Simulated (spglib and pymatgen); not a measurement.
# ZnS structure problem

Given:

```xyz
36
Lattice="1.9387 1.1193 56.5110 -1.9387 1.1193 56.5110 0.0000 -2.2386 56.5110" Properties=species:S:1:pos:R:3 pbc="T T T"
Zn     1.9387     1.1193    56.5110
Zn     0.0000     0.0000     9.4091
Zn     0.0000     0.0000    18.8351
Zn     0.0000     0.0000    28.2442
Zn     0.0000     0.0000    34.5339
Zn     0.0000     0.0000    47.0793
Zn     0.0000     0.0000    59.6473
Zn     0.0000     0.0000    72.2097
Zn     0.0000     0.0000    78.4824
Zn     0.0000     0.0000    87.9085
Zn     0.0000     0.0000    97.3175
Zn     0.0000     0.0000   109.8799
Zn     0.0000     0.0000   119.2948
Zn     0.0000     0.0000   125.5845
Zn     0.0000     0.0000   138.1299
Zn     0.0000     0.0000   150.6923
Zn     0.0000     0.0000   156.9650
Zn     0.0000     0.0000   163.2547
S      0.0000     0.0000     2.3396
S      0.0000     0.0000    11.7656
S      0.0000     0.0000    21.1916
S      0.0000     0.0000    30.6007
S      0.0000     0.0000    36.8734
S      0.0000     0.0000    49.4358
S      0.0000     0.0000    62.0038
S      0.0000     0.0000    74.5493
S      0.0000     0.0000    80.8389
S      0.0000     0.0000    90.2650
S      0.0000     0.0000    99.6741
S      0.0000     0.0000   112.2364
S      0.0000     0.0000   121.6513
S      0.0000     0.0000   127.9240
S      0.0000     0.0000   140.4864
S      0.0000     0.0000   153.0319
S      0.0000     0.0000   159.3215
S      0.0000     0.0000   165.5942
```

Q: Find the space group, the conventional cell and the occupied Wyckoff positions.

A: Trigonal, point group 3m, Pearson symbol hR36; the primitive cell holds 36 atoms. Sites, in one of the equivalent choices of origin:

Space group R3m, hexagonal axes (No. 160); a = b = 3.8773 Å, c = 169.5330 Å, α = β = 90.00°, γ = 120.00°

```
atom  site  symmetry       x       y       z
----  ----  --------  ------  ------  ------
Zn      3a        3m  0.0000  0.0000  0.0000
Zn      3a        3m  0.0000  0.0000  0.9445
Zn      3a        3m  0.0000  0.0000  0.8889
Zn      3a        3m  0.0000  0.0000  0.8334
Zn      3a        3m  0.0000  0.0000  0.7963
Zn      3a        3m  0.0000  0.0000  0.7223
Zn      3a        3m  0.0000  0.0000  0.6482
Zn      3a        3m  0.0000  0.0000  0.5741
Zn      3a        3m  0.0000  0.0000  0.5371
Zn      3a        3m  0.0000  0.0000  0.4815
Zn      3a        3m  0.0000  0.0000  0.4260
Zn      3a        3m  0.0000  0.0000  0.3519
Zn      3a        3m  0.0000  0.0000  0.2963
Zn      3a        3m  0.0000  0.0000  0.2592
Zn      3a        3m  0.0000  0.0000  0.1852
Zn      3a        3m  0.0000  0.0000  0.1111
Zn      3a        3m  0.0000  0.0000  0.0741
Zn      3a        3m  0.0000  0.0000  0.0370
S       3a        3m  0.0000  0.0000  0.9862
S       3a        3m  0.0000  0.0000  0.9306
S       3a        3m  0.0000  0.0000  0.8750
S       3a        3m  0.0000  0.0000  0.8195
S       3a        3m  0.0000  0.0000  0.7825
S       3a        3m  0.0000  0.0000  0.7084
S       3a        3m  0.0000  0.0000  0.6343
S       3a        3m  0.0000  0.0000  0.5603
S       3a        3m  0.0000  0.0000  0.5232
S       3a        3m  0.0000  0.0000  0.4676
S       3a        3m  0.0000  0.0000  0.4121
S       3a        3m  0.0000  0.0000  0.3380
S       3a        3m  0.0000  0.0000  0.2824
S       3a        3m  0.0000  0.0000  0.2454
S       3a        3m  0.0000  0.0000  0.1713
S       3a        3m  0.0000  0.0000  0.0973
S       3a        3m  0.0000  0.0000  0.0602
S       3a        3m  0.0000  0.0000  0.0232
```

The structure is the DFT-relaxed one (GGA, GGA+U or r2SCAN) of Materials Project entry mp-1200568. Worked out with spglib and pymatgen to 0.01 Å.
